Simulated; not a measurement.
The relaxed structure here is a generated cell of WS2: the first start was made by placing the elements on the sites of a structure type, and the end was not matched to a known phase here, so it may be hypothetical. Known forms of WS2 include space group No. 194.

The end point of a relaxation of WS2. Level of theory: r2SCAN (plane waves to 500 eV, PAW, scalar-relativistic).

```cif
data_S4W2
_chemical_formula_sum 'S4 W2'
_space_group_name_H-M_alt 'P 1'
_space_group_IT_number 1
_cell_length_a 3.92894
_cell_length_b 3.92894
_cell_length_c 6.31605
_cell_angle_alpha 90.000
_cell_angle_beta 90.000
_cell_angle_gamma 90.000
loop_
_space_group_symop_operation_xyz
  'x, y, z'
loop_
_atom_site_label
_atom_site_type_symbol
_atom_site_fract_x
_atom_site_fract_y
_atom_site_fract_z
_atom_site_occupancy
S1 S 0.00000 0.00000 0.00000 1
S2 S 0.50000 0.50000 0.00000 1
S3 S 0.50000 0.00000 0.38767 1
S4 S 0.00000 0.50000 0.61233 1
W1 W 0.50000 0.00000 0.77770 1
W2 W 0.00000 0.50000 0.22230 1
```

### Question
Find the space group and the Wyckoff positions (tolerance 0.01 Å).

### Answer
Space group P4/nmm, origin choice 1 (No. 129); a = 3.9289 Å, b = 3.9289 Å, c = 6.3161 Å, α = 90.00°, β = 90.00°, γ = 90.00°

```csv
atom,site,symmetry,x,y,z
S,2a,-4m2,0.0000,0.0000,0.0000
S,2c,4mm,0.5000,0.0000,0.3877
W,2c,4mm,0.0000,0.5000,0.2223
```

### Question
Give the shortest distances between elements (the closest pairs, up to four, under 3.6 Å).

### Answer
S–W 2.41 Å; S–S 2.78 Å.

The volume per atom is 16.25 Å³, the density is 8.45 g/cm³ and the band gap is no gap (metallic). The density of states at the Fermi level is about 0.70 states/eV/atom (0.05 eV Fermi–Dirac broadening, 12×12×8 k-mesh).

No spin polarisation in the result.

The run could not lose the symmetry of its start, so the end can be a saddle point.
